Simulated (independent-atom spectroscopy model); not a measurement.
## K₃Sb: photoelectron survey

Material: K₃Sb, density 2.362 g/cm³ (from a cell in the Crystallography Open Database). Simulated survey. Each area is atoms × Dirac-Hartree-Slater cross section × dipole angular factor (unpolarised light) × TPP-2M mean free path, with flat transmission and tabulated elemental binding energies, so there are no chemical shifts. The TPP-2M gap parameter is set to 0, which shortens the paths if the solid is an insulator. Listed are full shells bound by more than 14 eV, with kinetic energy above 150 eV and area above 1 % of the strongest (a doublet is listed only if both partners pass the cuts on binding and kinetic energy, and then whole if its stronger partner passes 1 %); Auger lines and the 2s levels of N, O and F are left out, and shallow levels are bands in real solids.

Input settings:

```yaml
task: "xps"
elements: ["K", "Sb"]
counts: [3, 1]
density: 2.362   # g/cm^3
photon_energy: 1486.7   # eV
source_analyser_angle: 60   # deg
valence_electrons: 8
tpp_gap_parameter: 0.0   # eV
```

Conditions: photon energy 1486.7 eV, 60° between source and analyser.

```csv
binding energy (eV),assignment,relative intensity
18.3,K 3p,9.5
32.1,Sb 4d5/2,16.0
33.3,Sb 4d3/2,11.2
34.8,K 3s,7.7
95.6,Sb 4p,24.6
153.2,Sb 4s,7.2
294.6,K 2p3/2,58.2
297.3,K 2p1/2,29.8
378.6,K 2s,50.8
528.2,Sb 3d5/2,100.0
537.5,Sb 3d3/2,68.6
766.4,Sb 3p3/2,50.3
812.7,Sb 3p1/2,23.2
940.0,Sb 3s,14.5
```

Task: How do the shares of the listed intensity compare with the atomic fractions?

Result: Sb: 66.9 % of the intensity, 25.0 % of the atoms; K: 33.1 % of the intensity, 75.0 % of the atoms. Subshell cross sections and mean free paths differ from peak to peak.
